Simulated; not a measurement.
AlGa3As4:
```yaml
crystal:
  lattice:
    - [4.00757, 0.00000, 0.00000]
    - [0.00000, 4.00757, 0.00000]
    - [0.00000, 0.00000, 11.31147]
  atoms:
    - { symbol: Ga, position: [0.00000, 0.00000, 0.75040] }
    - { symbol: As, position: [0.50000, 0.00000, 0.87524] }
    - { symbol: Ga, position: [0.50000, 0.50000, 0.00000] }
    - { symbol: As, position: [0.00000, 0.50000, 0.12476] }
    - { symbol: Ga, position: [0.00000, 0.00000, 0.24960] }
    - { symbol: As, position: [0.50000, 0.00000, 0.37487] }
    - { symbol: Al, position: [0.50000, 0.50000, 0.50000] }
    - { symbol: As, position: [0.00000, 0.50000, 0.62513] }
```

This is the PBEsol-relaxed structure. x, y and z are the axes in which the lattice vectors are written.

**Question.** All from DFT-PBEsol with PAW potentials, unless another level is named. Give the hole effective mass with spin–orbit coupling.

**Answer.** 0.087 along x, 0.36 along z (mₑ).

**Question.** What about the gap with spin–orbit coupling?

**Answer.** 0.63 eV.

**Question.** Next, the electron effective mass with spin–orbit coupling?

**Answer.** 0.044, 0.044, 0.048 mₑ (principal values).

**Question.** Next, the hole effective mass, band 1 of 2 at the edge?

**Answer.** 2.8 along x, 0.38 along z (mₑ).

Space group P-4m2. The start of the workflow was typed in or built on a structure type; neither database checked (COD, Materials Project) lists it. Whether it is the stable phase at ambient conditions was not checked. Symmetry was held in the PBEsol relaxation; whether a distortion lowers the energy is not shown. Spin–orbit coupling is left out wherever it is not named.

Potentials: the earlier of the program's two PAW sets. The files were generated under PBE; for other functionals the program regenerates the frozen cores, and for LDA and PBEsol the local potential too.
